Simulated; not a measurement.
The slice is one period of a {110} plane through atoms; its size isn't given.

Method: r2SCAN (plane waves to 500 eV, PAW, scalar-relativistic). Near the nuclei the fields are pseudised (PAW); where an atom keeps semicore shells as valence, they peak there.

```
|**++++====--::::....        ....::::--====++++|
|++++====----::::....        ....::::----====++|
|======----::::......        ......::::----====|
|====------::::....            ....::::------==|
|------::::::......            ......::::::----|
|::::::::::......                ......::::::::|
|::::::........                    ........::::|
|::..........                        ..........|
|::::......                            ......::|
|----::::....                        ....::::--|
|======--::....                    ....::--====|
|****++==--::..                    ..::--==++**|
|%%%%##**==--::..                ..::--==**##%%|
|@@@@%%##++==::..                ..::==++##%%@@|
|@@@@@@%%**==--....            ....--==**%%@@@@|
|@@@@@@%%**==--....            ....--==**%%@@@@|
|@@@@@@%%**==--....            ....--==**%%@@@@|
|@@@@%%##++==::..                ..::==++##%%@@|
|%%%%##**==--::..                ..::--==**##%%|
|****++==--::..                    ..::--==++**|
|======--::....                    ....::--====|
|----::::....                        ....::::--|
|::::......                            ......::|
|::..........                        ..........|
|::::::........                    ........::::|
|::::::::::......                ......::::::::|
|------::::::......            ......::::::----|
|====------::::....            ....::::------==|
|======----::::......        ......::::----====|
|++++====----::::....        ....::::----====++|
|**++++====--::::....        ....::::--====++++|
|****++====--::::....        ....::::--====++**|
```
Scale: ten equal steps from -1.70 (start of ' ') to 1.32 (end of '@'), in the order ' .:-=+*#%@'. Values: log₁₀ of the valence density in e/Å³. The map has 23 points along u (two characters each, u = 0 at the left) and 32 along v (v = 0 in the bottom row). The scale is logarithmic, as a density can span decades between atoms and voids.

```
|xxxxxxxx@@@@@@@@**::        ::**@@@@@@@@xxxxxx|
|xxxxxx@@@@@@@@%%**::        ::**%%@@@@@@@@xxxx|
|xxxx@@@@@@@@@@%%++::        ::++%%@@@@@@@@@@xx|
|@@@@@@@@@@@@@@##==..        ..==##@@@@@@@@@@@@|
|@@@@@@@@@@@@%%++--..        ..--++%%@@@@@@@@@@|
|@@@@@@%%%%##++--..            ..--++##%%%%@@@@|
|--======----::..                ..::----======|
|                                              |
|                                              |
|                                              |
|====--..                                ..--==|
|****++==::                            ::==++**|
|xxxx**++==::                        ::==****xx|
|xxxxxx**++--                      ..--++**xxxx|
|xxxxxxxx**==..                    ..==**xxxxxx|
|xxxxxxxx**==..                    ..==**xxxxxx|
|xxxxxxxx**==..                    ..==**xxxxxx|
|xxxxxx**++--..                      --++**xxxx|
|xxxx****==::                        ::==++**xx|
|****++==::                            ::==++**|
|====--..                                ..--==|
|                                              |
|                                              |
|                                              |
|--======----::..                ..::----======|
|@@@@@@%%%%##++--..            ..--++##%%%%@@@@|
|@@@@@@@@@@@@%%++--..        ..--++%%@@@@@@@@@@|
|@@@@@@@@@@@@@@##==..        ..==##@@@@@@@@@@@@|
|xxxx@@@@@@@@@@%%++::        ::++%%@@@@@@@@@@xx|
|xxxxxx@@@@@@@@%%**::        ::**%%@@@@@@@@xxxx|
|xxxxxxxx@@@@@@@@**::        ::**@@@@@@@@xxxxxx|
|xxxxxxxx@@@@@@@@**--        --**@@@@@@@@xxxxxx|
```
Scale: ten equal steps from 0.01 (start of ' ') to 1.00 (end of '@'), in the order ' .:-=+*#%@'. Values: electron localisation function (ELF). The map has 23 points along u (two characters each, u = 0 at the left) and 32 along v (v = 0 in the bottom row). Points within 0.5 Å of a nucleus are blanked (x), as the pseudised field means little there.

**Question.** Which relaxed crystal do these maps come from?
A. ZrC (rock salt)
B. NaH (rock salt)
C. LiH (rock salt)
D. hypothetical BeTe (rock salt)

**Answer.** B, NaH (rock salt). Atoms on the slice: Na at (0.00, 0.50); H at (0.00, 0.00)

All were relaxed with their symmetry unable to fall. BeTe was placed on the rocksalt prototype; in this space group it isn't among the measured cells at hand, so it is a hypothetical phase, unless it forms under other conditions; the measured ambient cells at hand have space group No. 216. Spin-orbit coupling is left out. ZrC is run without spin polarisation.
